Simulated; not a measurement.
Hf$_{2}$CF$_{2}$:
```
CELL_PARAMETERS angstrom
      3.19028     0.00000     0.00000
     -1.59514     2.76286     0.00000
      0.00000     0.00000    37.00000
ATOMIC_POSITIONS crystal
  F  0.00000 0.00000 0.42706
  Hf 0.66667 0.33333 0.46533
  C  0.00000 0.00000 0.50000
  Hf 0.33333 0.66667 0.53467
  F  0.00000 0.00000 0.57294
```
The layer is periodic in x and y and isolated along z.

Relaxed with PBE.

All from the unnamed program at the PBE level (PAW), unless another level is named. Give the electronic character.

metallic.

What about the gap with spin–orbit coupling?

none.

What about the work function?

3.97 eV.

Space group P-3m1 (M2XT2 MXene (hcp sites)-type). The layer was typed in or built on a layer type; whether it exists free-standing was not checked. The cell was relaxed with PBE under the symmetry of its start; whether a distortion lowers the energy is not shown. No spin polarisation was allowed. Spin–orbit coupling is left out wherever it is not named.

Potentials: the later of the program's two PAW sets.
